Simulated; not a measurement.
Polymorphs of Mg$_{2}$Sn, each relaxed with DFT-LDA with PAW potentials:

A: C2/m, a = 11.1207 Å, b = 3.2556 Å, c = 7.8967 Å, α = 90.00°, β = 110.85°, γ = 90.00°

B: P6_3/mmc, a = b = 4.940 Å, c = 6.144 Å, α = β = 90.00°, γ = 120.00°

C: Fddd, a = 5.2367 Å, b = 9.4158 Å, c = 10.6882 Å, α = 90.00°, β = 90.00°, γ = 90.00°

D: Cmcm, a = 9.313 Å, b = 5.446 Å, c = 5.257 Å, α = 90.00°, β = 90.00°, γ = 90.00°

E: Cmcm, a = 4.2427 Å, b = 13.8840 Å, c = 4.4518 Å, α = 90.00°, β = 90.00°, γ = 90.00°

### Question
Order them by energy per atom at 0 K (lowest first) at the level LDA.

### Answer
B (+0 meV/atom), E (+5 meV/atom), C (+17 meV/atom), A (+37 meV/atom), D (+61 meV/atom)

The ambient phase of Mg$_{2}$Sn, cubic antifluorite (Fm-3m), is not among these five, so +0 marks only the lowest of them, not the ground state. All cells were relaxed under the symmetry of their starts (and spin orders); stability against distortions was not tested throughout. Scalar-relativistic: spin–orbit coupling is off unless named, which matters more the heavier the elements.

Energies hold the estimated change up to a 700 eV cutoff; steps of a few meV lie near the error of the meshes.

Potentials: the later of the program's two PAW sets.
